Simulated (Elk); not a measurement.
**Magneto-optics of VOs (P-6m2)**

```
V Os
1.0
     2.76341    0.00000    0.00000
    -1.38171    2.39318    0.00000
     0.00000    0.00000    4.25802
V Os
1 1
Direct
  0.66667 0.33333 0.00000
  0.00000 0.00000 0.50000
```

The source of the geometry is a structure from the Materials Project; atoms and cell stay fixed.

Settings: PBE, 10×10×6 k mesh, Fermi–Dirac smearing of 0.08 eV. Elk is version 11.2.3 with local patches, all-electron APW+lo. Site moments are integrated in spheres about the atoms. Seed fields start moments on V1↑.

Spin–orbit coupling is on, with moments along z. The ground state is converged again, to looser thresholds, on a 16×16×9 mesh, where the moments are read and the optical conductivity of independent particles is summed with a Lorentzian width of 0.2 eV and a Drude term of the same width. θ + iε = −σxy/(σxx √(1 + 4πiσxx/ω)) for light along z, polarised along x, and the spin magnetisation along +z, which has the majority spins' angular momentum along −z.

Site moments (μB): V1 0.22, Os2 0.00. Cell moment 0.29 μB. Orbital moments in the spheres (μB, signed like the spin moments): V1 -0.004, Os2 -0.002.

Q: Where is the Kerr rotation largest under 7 eV, and what does the spectrum look like?

A: +0.12° at 2.2 eV.
| ħω (eV) | rotation θ (°) | ellipticity ε (°) | Re σxx (10¹⁵ s⁻¹) | ω Im σxy (10³⁰ s⁻²) |
| --- | --- | --- | --- | --- |
| 0.40 | 0.000 | -0.035 | 10.23 | +0.001 |
| 0.60 | +0.053 | -0.046 | 9.00 | -0.085 |
| 0.80 | +0.069 | -0.010 | 8.99 | -0.130 |
| 1.00 | +0.064 | +0.028 | 8.84 | -0.152 |
| 1.20 | +0.040 | +0.038 | 8.55 | -0.111 |
| 1.40 | +0.013 | +0.018 | 8.19 | -0.040 |
| 1.60 | +0.014 | -0.004 | 8.10 | -0.030 |
| 1.80 | +0.039 | -0.025 | 7.98 | -0.079 |
| 2.00 | +0.091 | -0.007 | 7.64 | -0.221 |
| 2.20 | +0.117 | +0.061 | 7.24 | -0.310 |
| 2.39 | +0.038 | +0.099 | 7.31 | -0.172 |
| 2.59 | +0.048 | +0.081 | 7.68 | -0.208 |
| 2.79 | +0.004 | +0.127 | 8.12 | -0.162 |
| 2.99 | -0.044 | +0.106 | 8.20 | +0.023 |
| 3.19 | -0.068 | +0.055 | 8.21 | +0.174 |
| 3.39 | -0.058 | +0.042 | 8.10 | +0.171 |
| 3.59 | -0.053 | +0.023 | 7.68 | +0.170 |
| 3.79 | -0.061 | +0.017 | 7.63 | +0.202 |
| 3.99 | -0.048 | -0.004 | 7.81 | +0.181 |
| 4.19 | -0.049 | +0.001 | 7.93 | +0.196 |
| 4.39 | -0.042 | -0.033 | 7.87 | +0.188 |
| 4.59 | -0.017 | -0.034 | 7.81 | +0.078 |
| 4.79 | -0.025 | -0.020 | 7.51 | +0.101 |
| 4.99 | -0.009 | -0.045 | 6.73 | -0.013 |
| 5.19 | +0.004 | -0.041 | 5.96 | -0.071 |
| 5.39 | +0.050 | -0.028 | 5.54 | -0.216 |
| 5.59 | +0.025 | +0.025 | 5.21 | -0.047 |
| 5.79 | -0.004 | +0.011 | 4.95 | +0.031 |
| 5.99 | -0.008 | -0.023 | 4.51 | -0.014 |
| 6.19 | +0.012 | 0.000 | 4.11 | -0.032 |
| 6.39 | -0.006 | -0.018 | 3.78 | -0.015 |
| 6.59 | +0.011 | -0.031 | 3.41 | -0.071 |
| 6.78 | +0.058 | -0.046 | 3.20 | -0.176 |
| 6.98 | +0.092 | -0.003 | 3.08 | -0.178 |

Elk makes no search for lower states. An unnamed-code run of the same cell ends with similar spin moments, but no second code checked the orbital moments or the optical spectrum, which moves with the basis, the empty states and the mesh. Elk adds the coupling by second variation, which makes splittings of heavy p states low. These are results for the start and cell typed. The real compound can order otherwise, in a larger cell, or not at all, since semilocal functionals at zero temperature often overstate magnetism.

The Elk run behind this (2 atoms in its input) took 10 min (wall time) on 2 threads of Arm Neoverse V1. Command: `OMP_NUM_THREADS=2 elk`. The host was shared with other jobs.
